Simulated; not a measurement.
Unnamed-code input:

Unnamed-code input:
```yaml
crystal:
  lattice:
    - [0.0, 2.475, 2.475]
    - [2.475, 0.0, 2.475]
    - [2.475, 2.475, 0.0]
  atoms:
    - { symbol: Pb, position: [0.0, 0.0, 0.0] }
kpoints:
  mp_grid: { grid: [11, 11, 11] }
basis: { xc_grid: 2 }
hamiltonian:
  xc: pbe
  dispersion: d3bj
  pseudopotentials: { paw: { folder: ./paw }, kind: paw }
scf:
  occupations: { method: gaussian, width: 0.1 }
relax:
  f_tol: 0.02
  max_steps: 150
  cell: {}
output: { eigenvalues: true }
```

Output (shortened):

```
Relaxation: its limit of steps is 150 (relax.max_steps)
Pseudopotentials: kind: paw
Pseudopotential: Pb, paw, valence charge 14
Functional definition: PBE
Crystal: 1 atoms, lattice volume = 30.322 Å³
Basis set: ecut = 420 eV, 609 PW (Γ), exchange–correlation on 48×48×48 points (8 copies of the dense FFT grid, shifted against one another)
Bands: 11, of which v1, the nominal top of the filled ones, is band 7 counted from 1 (6 counted from 0)
Symmetry: 48 space group operations
Space group: Fm-3m (ITA 225), of the structure as read, at distance tolerance 3.1e-5 Å
k-points: 56 of 1331
Initial density: superposition of atomic densities (chi_scale 0.1, normalization cell)
Initial wavefunctions: pseudopotential atomic-orbital guess
Eigensolver: davidson
Functional: x = pbe(κ = 0.804, μ = 0.2195149727645171), c = pbe(β = 0.06672455060314922)
SCF iter   1: F=—  HF=-11909.244911 eV  |F-HF|=—  |Δ(HF+E_count)|=         —  Δρ=7.72e-3  dr2=2.84e-2  ethr=3.10e-3  ⟨swp⟩=5.9  Hψ=4230  notcnv=0
all-band conjugate gradients solve this SCF's bands
preconditioner: auto → none
SCF iter   2: F=—  HF=-11909.237069 eV  |F-HF|=—  |Δ(HF+E_count)|=   7.84e-3  Δρ=4.98e-3  dr2=1.14e-2  ethr=2.03e-4  ⟨swp⟩=1.3  Hψ=1082  notcnv=0
SCF iter   3: F=—  HF=-11909.233920 eV  |F-HF|=—  |Δ(HF+E_count)|=   3.15e-3  Δρ=6.29e-4  dr2=7.17e-5  ethr=8.18e-5  ⟨swp⟩=2.4  Hψ=1087  notcnv=0
SCF iter   4: F=—  HF=-11909.233923 eV  |F-HF|=—  |Δ(HF+E_count)|=   3.16e-6  Δρ=1.17e-4  dr2=6.56e-6  ethr=5.12e-7  ⟨swp⟩=2.0  Hψ=1131  notcnv=0  defer=13
SCF iter   5: F=-11909.233923 eV  HF=-11909.233923 eV  |F-HF|=3.33e-9  |Δ(HF+E_count)|=   6.63e-7  Δρ=1.79e-5  dr2=8.04e-8  ethr=7.14e-10  ⟨swp⟩=6.8  Hψ=3837  notcnv=0
SCF 1 converged in 5 iterations: F = -11909.233923 eV  dr2 = 8.04e-8
relax step   1: F+E_penalty+E_count = -11909.23392263 eV  Δ(F+E_penalty+E_count) = +0.000e0 eV  max|allowed force component| = 0.000e0 eV/Å  Δτ_max = 0.0000 Å  P = +0.045 GPa  Ω = 30.322 Å³  (5 SCF iters, dr2 threshold 1.00e-7 eV, accepted)
Crystal: 1 atoms, lattice volume = 30.322 Å³
Initial density: handed on by an earlier stage of this run
Initial wavefunctions: pseudopotential atomic-orbital guess (no wavefunctions were taken with the density)
iter 1 solved again at ethr=9.97e-8 eV; its pass at ethr=3.10e-3 eV (dr2=1.40e-5 eV) is discarded
SCF iter   1: F=—  HF=-11909.233919 eV  |F-HF|=—  |Δ(HF+E_count)|=         —  Δρ=1.80e-5  dr2=8.05e-8  ethr=9.97e-8  ⟨swp⟩=3.3  Hψ=6172  notcnv=0
preconditioner: auto → none
SCF iter   2: F=—  HF=-11909.233923 eV  |F-HF|=—  |Δ(HF+E_count)|=   3.29e-6  Δρ=1.21e-5  dr2=2.32e-8  ethr=5.75e-10  ⟨swp⟩=2.0  Hψ=965  notcnv=0
SCF iter   3: F=—  HF=-11909.233923 eV  |F-HF|=—  |Δ(HF+E_count)|=   1.52e-8  Δρ=1.64e-6  dr2=1.17e-9  ethr=1.65e-10  ⟨swp⟩=1.5  Hψ=661  notcnv=0
SCF iter   4: F=-11909.233923 eV  HF=-11909.233923 eV  |F-HF|=1.82e-12  |Δ(HF+E_count)|=  3.82e-10  Δρ=1.23e-7  dr2=1.95e-12  ethr=1.00e-12  ⟨swp⟩=5.7  Hψ=3768  notcnv=0
SCF 2 converged in 4 iterations: F = -11909.233923 eV  dr2 = 1.95e-12
relax step   2: F+E_penalty+E_count = -11909.23392266 eV  Δ(F+E_penalty+E_count) = -2.830e-8 eV  max|allowed force component| = 0.000e0 eV/Å  Δτ_max = 0.0000 Å  P = +0.045 GPa  Ω = 30.322 Å³  stress off target by 4.47e-2 GPa  SCF on the basis re-selected at this cell (its energy is not comparable with the rows above)  (4 SCF iters)
basis re-selected at this cell: Δ(F+E_penalty+E_count) = -2.830e-8 eV, ΔP =  0.000 GPa vs the last step
dispersion: the relaxed geometry stands within reach of a switch of an atom's C6, across which e_disp changes (each atom's share, over what another start of …
SCF converged after 4 iterations
Stability not checked (too_few_readings)
Free energy (F): -11909.233923 eV
Harris-Foulkes:  -11909.233923 eV  (|F-HF|=1.82e-12)
Internal energy: -11909.232329 eV  (E = F + TS)
E sigma→0 (E₀):  -11909.233126 eV
Entropy (-TS):   -0.001593 eV (-1.593 meV/atom)
Fermi energy:    11.248215 eV
--- Per-component energies (eV) ---
  E_band       = -33.947852
  E_kinetic    = 293.379106
  E_local      = -977.741736  (includes V_loc(G=0)·N_el)
  E_nonlocal   = 305.174316
  E_hartree    = 376.519348
  E_xc         = -205.920912
  E_vxc        = -138.152439  (∫ρ·V_xc dr)
  E_paw        = -10393.162313  (= ΣΔE_a)
  E_vpaw       = -269.645773  (= ΣTr[D̂ρ^β])
  E_aug_tail   = -0.000006  (compensation charges beyond the density's cutoff)
  E_ewald      = -1307.070316
  E_disp       = -0.409816  (pairwise vdW)
  E_smearing   = -0.001593  (= −TS)
  E_closure    = 0.000000  (closes the sum)
  Σ components = -11909.233923   (vs F -11909.233923, Δ=0.00e0)
  [band-id]    e_kinetic+e_local+e_nonlocal+2·e_hartree+e_vxc+e_vpaw+e_augmentation_tail = -33.947836   (vs E_band -33.947852, Δ=1.53e-5)
--- Forces (eV/Å), atoms counted from 1 ---
  atom   1  Pb     0.00000000     0.00000000     0.00000000
  max |Σ_I F_I| component: 0.0 eV/Å
--- Stress (GPa, compression-positive) ---
        0.044680       0.000000       0.000000
        0.000000       0.044680       0.000000
        0.000000       0.000000       0.044680
  P = ⅓ Tr σ = 0.0447 GPa (0.447 kbar)
  The stress holds the Pulay correction. Without it, at fixed plane waves, as pw.x and ABINIT print it: P = 0.0136 GPa
  The stress includes an estimate of the error left by incomplete SCF convergence (largest component  0.0000 GPa; it does not cover the PAW one-centre terms).
--- Band table (eV; the first three rows and the last of 56) ---
  k-point 0: bands = ["-5.9116", "-5.9116", "-5.9116", "-5.7718", "-5.7718", "-0.5919", "18.5870", "18.5870", "18.5870", "20.9184", "22.4948"]
  k-point 1: bands = ["-5.9119", "-5.9000", "-5.9000", "-5.7723", "-5.7723", "-0.4326", "16.8296", "18.3913", "18.3913", "20.6102", "23.2358"]
  k-point 2: bands = ["-5.9147", "-5.8795", "-5.8795", "-5.7627", "-5.7627", "0.0453", "13.9916", "17.9341", "17.9341", "20.2855", "23.5613"]
  k-point 55: bands = ["-5.9172", "-5.8634", "-5.8173", "-5.7243", "-5.6102", "4.4693", "9.5439", "9.8426", "11.9555", "21.0710", "23.3574"]
  band table: 11 of 11 bands, residual norms ≤ 1.0e-3 eV
--- Relaxed structure (1 steps of the walk, 1 accepted, 1 SCFs on fresh bases) ---
  F+E_penalty+E_count = -11909.23392266 eV   max|allowed force component| = 0.000e0 eV/Å   (the final SCF, on the basis selected at the relaxed cell)
to start a new deck from the relaxed geometry:
  cell:  # Å, volume = 30.3218 Å³
    - [0.0, 2.475, 2.475]
    - [2.475, 0.0, 2.475]
    - [2.475, 2.475, 0.0]
  atoms:
    - { symbol: Pb, position: [0.0, 0.0, 0.0] }
```

Cost: around 6 core-seconds (rough) on shared cores.

Symmetry was held in the PBE+D3(BJ) relaxation. The pairwise dispersion correction was not fitted to metals. Scalar-relativistic: spin–orbit coupling is off unless named, which matters more the heavier the elements.

Potentials: the earlier of the program's two PAW sets.

The unnamed code is a plane-wave DFT program.
